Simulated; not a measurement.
Problem. Name crystals whose computed values (PBEsol in a plane-wave PAW code) fall in these windows: G_Hill (GPa) 140 to 180; B₀ by P(V) fit (GPa) 250 to 300.

Solution. 

```
crystal                                                   G_Hill (GPa)  B₀ by P(V) fit (GPa)
--------------------------------------------------------  ------------  --------------------
Cr2C, P-3m1 (Cr on 2d, C on 1b)                                    160                   270
SiB2Mo5, I4/mcm (Si on 4a, B on 8h, Mo on 4c, Mo on 16l)           152                   287
TaRh3, Cu3Au type                                                  171                   292
ZrN, rock salt                                                     162                   269
Mo2C, P-3m1 (Mo on 2d, C on 1b)                                    153                   287
```
Others may fit too.

Standing as an ambient phase not checked: Cr2C, P-3m1 (Cr on 2d, C on 1b); SiB2Mo5, I4/mcm (Si on 4a, B on 8h, Mo on 4c, Mo on 16l); TaRh3, Cu3Au type; Mo2C, P-3m1 (Mo on 2d, C on 1b). All cells were relaxed under the symmetry of their starts (and spin orders); stability against distortions was not tested throughout. Rows with no word on spin ran without spin polarisation. Spin–orbit coupling is left out wherever it is not named.

Potentials: the later of the program's two PAW sets.
